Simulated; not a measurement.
A: ZrSi₂ (C49 type, space group Cmcm), a = 3.704 Å, b = 14.792 Å, c = 3.679 Å, α = β = γ = 90.00°
B: SiC (4H type, space group P6_3mc), a = b = 3.0941 Å, c = 10.1294 Å, α = β = 90.00°, γ = 120.00°
C: InAgTe2 (chalcopyrite), a = b = 6.5688 Å, c = 13.0031 Å, α = β = γ = 90.00°

Scan: energy against volume (even scaling of the relaxed cell, symmetry kept). One method and one kind of scan serve all of them; meshes and ranges differ. All were relaxed with their symmetry unable to fall. Relaxed ZrSi2 has the space group of a phase filed in the COD or a table of measured cells, and wasn't matched to it further. Spin-orbit coupling is left out. ZrSi2 is run without spin polarisation.

Q: Order them by bulk modulus at fixed cell shape (fitted) (highest first) at the level PBE (plane waves to 420 eV, PAW, scalar-relativistic).

A: B (213 GPa), A (128 GPa), C (36.6 GPa)

(A scan under strain: stresses follow from slopes of the energy per volume, elastic moduli from its curvatures.)
